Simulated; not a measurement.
**Relaxing a structure of Zr**

The start is a generated cell, Zr placed in the bcc structure type. A full variable-cell relaxation at zero pressure is run with PBE (plane waves to 420 eV, PAW, scalar-relativistic). The first steps use a coarse 13×13×13 k-mesh.

Starting cell:
```yaml
crystal:
  lattice:
    - [-1.79785, 1.79785, 1.79785]
    - [1.79785, -1.79785, 1.79785]
    - [1.79785, 1.79785, -1.79785]
  atoms:
    - { symbol: Zr, position: [0.00000, 0.00000, 0.00000] }
```

How does the volume per atom move from start to end?

-1.9 %, from 23.24 to 22.81 Å³/atom.

How do the shortest distances between atoms change?

The closest pairs of elements (up to four, under 3.6 Å), start → end: Zr–Zr 3.11 → 3.09 Å.

Write out the relaxed structure.


Space group Im-3m (No. 229); a = b = c = 3.573 Å, α = β = γ = 90.00°

```
atom  site  symmetry       x       y       z
----  ----  --------  ------  ------  ------
Zr      2a      m-3m  0.0000  0.0000  0.0000
```
(The calculation used a cell of 1 atom; values per cell refer to that cell.)

The space group stays Im-3m (No. 229) (the run could not lower it); the end is bcc (W type), with 1 atom in the primitive cell. Final values are on a 18×18×18 k-mesh of the relaxed cell. No spin polarisation in the result.

The run could not lose the symmetry of its start.

This is a known allotrope of Zr, reached from a generated start. Known forms of Zr include space group No. 194.
